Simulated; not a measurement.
A run. Input:

Input:
```yaml
crystal:
  lattice:
    - [2.5080001244, 0.0, 0.0]
    - [-1.2540000622, 2.1719918204, 0.0]
    - [0.0, 0.0, 4.183]
  atoms:
    - { symbol: C, position: [0.3333333333, 0.6666666667, 0.05995] }
    - { symbol: C, position: [0.6666666667, 0.3333333333, 0.55995] }
    - { symbol: C, position: [0.6666666667, 0.3333333333, 0.94005] }
    - { symbol: C, position: [0.3333333333, 0.6666666667, 0.44005] }
kpoints:
  mp_grid: { grid: [11, 11, 6] }
basis: { xc_grid: 2 }
hamiltonian:
  xc: pbesol
  pseudopotentials: { kind: paw }
scf:
  occupations: { method: gaussian, width: 0.05 }
relax:
  f_tol: 0.02
  max_steps: 150
  cell: {}
output: { eigenvalues: true }
```

Output (shortened):

```
Pseudopotential: C, paw, valence charge 4
Functional definition: PBEsol
Crystal: 4 atoms, lattice volume = 22.786 Å³
Basis set: ecut = 420 eV, 427 PW (Γ), exchange–correlation on 36×36×60 points (8 copies of the dense FFT grid, shifted against one another)
Bands: 12, of which v1, the nominal top of the filled ones, is band 8 counted from 1 (7 counted from 0)
Symmetry: 24 space group operations
Space group: P63/mmc (ITA 194), of the structure as read, at distance tolerance 2.8e-5 Å
k-points: 64 of 726
SCF 1 converged in 6 iterations: F = -986.552707 eV  dr2 = 1.10e-11
relax step   1: F+E_penalty+E_count = -986.55270689 eV  Δ(F+E_penalty+E_count) = +0.000e0 eV  max|allowed force component| = 7.898e-1 eV/Å  Δτ_max = 0.0000 Å  P = -4.970 GPa  Ω = 22.786 Å³  (6 SCF iters, dr2 threshold 1.00e-7 eV, accepted)
Crystal: 4 atoms, lattice volume = 22.617 Å³
Basis set: ecut = 420 eV, 417 PW (Γ), exchange–correlation on 36×36×60 points (8 copies of the dense FFT grid, shifted against one another)
SCF 2 converged in 4 iterations: F = -986.569800 eV  dr2 = 4.93e-10
relax step   2: F+E_penalty+E_count = -986.56980044 eV  Δ(F+E_penalty+E_count) = -1.709e-2 eV  max|allowed force component| = 2.722e-1 eV/Å  Δτ_max = 0.0080 Å  P = -2.034 GPa  Ω = 22.617 Å³  energy of the carried Pulay correction = +1.117e-3 eV  (4 SCF iters, …
Crystal: 4 atoms, lattice volume = 22.429 Å³
Basis set: ecut = 420 eV, 415 PW (Γ), exchange–correlation on 36×36×60 points (8 copies of the dense FFT grid, shifted against one another)
SCF 3 converged in 4 iterations: F = -986.578346 eV  dr2 = 1.82e-9
relax step   3: F+E_penalty+E_count = -986.57834598 eV  Δ(F+E_penalty+E_count) = -8.546e-3 eV  max|allowed force component| = 2.767e-2 eV/Å  Δτ_max = 0.0043 Å  P = +1.599 GPa  Ω = 22.429 Å³  energy of the carried Pulay correction = +2.370e-3 eV  (4 SCF iters, …
Crystal: 4 atoms, lattice volume = 22.523 Å³
SCF 4 converged in 3 iterations: F = -986.578321 eV  dr2 = 1.10e-7
relax step   4: F+E_penalty+E_count = -986.57832073 eV  Δ(F+E_penalty+E_count) = +2.525e-5 eV  max|allowed force component| = 1.527e-2 eV/Å  Δτ_max = 0.0002 Å  P = -0.357 GPa  Ω = 22.523 Å³  energy of the carried Pulay correction = +1.739e-3 eV  (3 SCF iters, …
Crystal: 4 atoms, lattice volume = 22.507 Å³
SCF 5 converged in 3 iterations: F = -986.578456 eV  dr2 = 2.24e-9
relax step   5: F+E_penalty+E_count = -986.57845578 eV  Δ(F+E_penalty+E_count) = -1.351e-4 eV  max|allowed force component| = 2.722e-4 eV/Å  Δτ_max = 0.0002 Å  P = -0.008 GPa  Ω = 22.507 Å³  energy of the carried Pulay correction = +1.850e-3 eV  (3 SCF iters, …
Crystal: 4 atoms, lattice volume = 22.507 Å³
SCF 6 converged in 4 iterations: F = -986.576807 eV  dr2 = 1.67e-12
relax step   6: F+E_penalty+E_count = -986.57680732 eV  Δ(F+E_penalty+E_count) = +1.648e-3 eV  max|allowed force component| = 1.167e-4 eV/Å  Δτ_max = 0.0000 Å  P = -0.130 GPa  Ω = 22.507 Å³  stress off target by 1.55e-1 GPa  SCF on the basis re-selected at …
Crystal: 4 atoms, lattice volume = 22.501 Å³
SCF 7 converged in 3 iterations: F = -986.576851 eV  dr2 = 3.36e-10
relax step   7: F+E_penalty+E_count = -986.57685106 eV  Δ(F+E_penalty+E_count) = -4.374e-5 eV  max|allowed force component| = 6.377e-5 eV/Å  Δτ_max = 0.0000 Å  P = -0.003 GPa  Ω = 22.501 Å³  energy of the carried Pulay correction = +4.093e-5 eV  (3 SCF iters, …
Crystal: 4 atoms, lattice volume = 22.501 Å³
SCF 8 converged in 3 iterations: F = -986.576838 eV  dr2 = 1.42e-12
relax step   8: F+E_penalty+E_count = -986.57683804 eV  Δ(F+E_penalty+E_count) = +1.303e-5 eV  max|allowed force component| = 5.578e-5 eV/Å  Δτ_max = 0.0000 Å  P = -0.004 GPa  Ω = 22.501 Å³  stress off target by 5.52e-3 GPa  SCF on the basis re-selected at …
SCF converged after 3 iterations
Stability not checked: this state was not tested for a lower state beside it, because too few of the mixer's solves of this state at the end of the SCF gave a …
Free energy (F): -986.576838 eV
Harris-Foulkes:  -986.576838 eV  (|F-HF|=3.87e-12)
Internal energy: -986.576838 eV  (E = F + TS)
E sigma→0 (E₀):  -986.576838 eV
Fermi energy:    15.365671 eV
--- Per-component energies (eV) ---
  E_band       = 70.151926
  E_kinetic    = 369.054501
  E_local      = -243.895755  (includes V_loc(G=0)·N_el)
  E_nonlocal   = 107.050008
  E_hartree    = 53.250593
  E_xc         = -193.805470
  E_vxc        = -241.345426  (∫ρ·V_xc dr)
  E_paw        = -381.402540  (= ΣΔE_a)
  E_vpaw       = -27.212627  (= ΣTr[D̂ρ^β])
  E_aug_tail   = 0.000035  (compensation charges beyond the density's cutoff)
  E_ewald      = -696.912612
  E_core_change = 0.084402  (= ΣΔE_core)
  E_smearing   =  0.000000  (= −TS)
  E_closure    = 0.000000  (closes the sum)
  Σ components = -986.576838   (vs F -986.576838, Δ=0.00e0)
--- Forces (eV/Å), atoms counted from 1 ---
  atom   1  C      0.00000000     0.00000000     0.00005578
  atom   2  C      0.00000000     0.00000000     0.00005578
  atom   3  C      0.00000000     0.00000000    -0.00005578
  atom   4  C      0.00000000     0.00000000    -0.00005578
  max |Σ_I F_I| component: 8.79e-17 eV/Å
--- Stress (GPa, compression-positive) ---
       -0.005524       0.000000       0.000000
        0.000000      -0.005524       0.000000
        0.000000       0.000000      -0.001732
  P = ⅓ Tr σ = -0.0043 GPa (-0.043 kbar)
--- Band table (eV; the first three rows and the last of 64) ---
  k-point 0: bands = ["-8.2156", "-2.5453", "-0.1535", "10.6113", "10.6113", "13.2316", "13.7399", "13.7399", "18.6662", "18.6662", "19.0432", "21.9392"]
  k-point 1: bands = ["-8.0266", "-3.6957", "1.3184", "10.7600", "10.7600", "12.0110", "13.4094", "13.4094", "19.0247", "19.0247", "19.7161", "21.9001"]
  k-point 2: bands = ["-7.4617", "-5.2478", "3.8167", "9.4622", "11.1920", "11.1920", "12.6672", "12.6672", "19.8879", "19.8879", "20.7348", "21.7519"]
  k-point 63: bands = ["-0.2004", "-0.2004", "1.2217", "1.2217", "4.3895", "4.3895", "9.3373", "9.3373", "21.0124", "21.0124", "22.8493", "22.8493"]
--- Relaxed structure (6 steps of the walk, 6 accepted, 2 SCFs on fresh bases) ---
  F+E_penalty+E_count = -986.57683804 eV   max|allowed force component| = 5.578e-5 eV/Å   (the final SCF, on the basis selected at the relaxed cell)
  cell:  # Å, volume = 22.5007 Å³
    - [2.498846403329267, 0.0, 0.0]
    - [-1.2494232016646336, 2.164064465438521, -3.59164444019807e-19]
    - [0.0, -6.917083458673182e-19, 4.1608850210461155]
  atoms:
    - { symbol: C, position: [0.33333333333333326, 0.6666666666666665, 0.06280137609948208] }
    - { symbol: C, position: [0.6666666666666666, 0.33333333333333326, 0.5628013760994819] }
    - { symbol: C, position: [0.6666666666666666, 0.33333333333333326, 0.937198623900518] }
    - { symbol: C, position: [0.33333333333333326, 0.6666666666666665, 0.4371986239005178] }
```

Cost: about 11 core-seconds (a rough figure) on shared cores.

Space group P6_3/mmc (lonsdaleite). The PBEsol relaxation kept the symmetry of its start.

Potentials: the later of the program's two PAW sets.

The program is a plane-wave DFT code.
